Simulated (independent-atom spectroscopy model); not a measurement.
Simulated ion backscattering from a thin film (Rutherford cross sections with L'Ecuyer screening, mean atomic weights, no energy loss or resonances); ideal resolution, and atoms about as light as the ion give no peak. Conditions: 0.1 MeV ¹H ions, scattering angle 165°.

Problem. Which composition gives this spectrum?

| energy (keV) | relative intensity |
| --- | --- |
| 78.0 | 7.1 |
| 96.9 | 95.3 |
| 98.0 | 100.0 |

In this model the signal per atom, relative to the largest, is 0.0119 for the peak at 78.0, 0.477 for the peak at 96.9, 1.00 for the peak at 98.0.

A. Hg₂I₃O₆
B. HgI₂O₆
C. Hg₂IO
D. Hg₂I₄O₅

Solution. B. Assignments: 78.0 O, 96.9 I, 98.0 Hg. Intensity over signal per atom gives O 7.1/0.0119 ≈ 600, I 95.3/0.477 ≈ 200, Hg 100.0/1.00 ≈ 100, in the ratio 6 : 2 : 1.
